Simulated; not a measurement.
Data:

Starting cell, NbAs (NbAs type, space group I4_1md):

```
NbAs
1.0
   -1.71967     1.71967     5.79648
    1.71967    -1.71967     5.79648
    1.71967     1.71967    -5.79648
Nb As
2 2
Direct
  0.99874   0.99874   0.00000
  0.74874   0.24874   0.50000
  0.41726   0.41726   0.00000
  0.16726   0.66726   0.50000
```

Scan: atom 3 (As, nearest neighbour Nb at 2.603 Å; its periodic images, 3.4 Å or more away, move with it) is displaced towards the nearest neighbour, direction (0.000, 0.661, -0.751) in Cartesian axes, by s. The other atoms stay.

Method: PBEsol (plane waves to 420 eV, PAW, scalar-relativistic). k mesh 15×15×15 (Γ-centred), Fermi-Dirac smearing 0.05 eV. Energies are smeared free energies. Left out: 2 of 11 points, with atoms too close for the PAW data. With partly filled bands, energies and forces of such displacements shift with the k mesh and the smearing. At this level the bands of NbAs touch or barely overlap. NbAs is run without spin polarisation. NbAs was relaxed with its symmetry unable to fall. Relaxed NbAs has the space group of a phase filed in the COD or a table of measured cells, and wasn't matched to it further. ΔE is measured from the undisplaced structure.

The scan covers s from -0.780 to 0.468 Å in 9 points.

Is this a single well or a double well?

A single well with its minimum at or next to zero displacement.

Is the energy the same for displacements of ±0.468 Å, and if not, which side lies higher?

Not even: the positive side lies higher at ±0.468 Å. With its periodic images moving along, the atom's site symmetry in this cell is mm2.

What is the energy change at s = 0.468 Å?

1976 meV/cell.

What is the force constant k = d²E/ds² of this move at s = 0?

13.9 eV/Å².

(A displaced cell: forces are minus the slopes of the energy, force constants its curvatures, and phonons follow from these.)
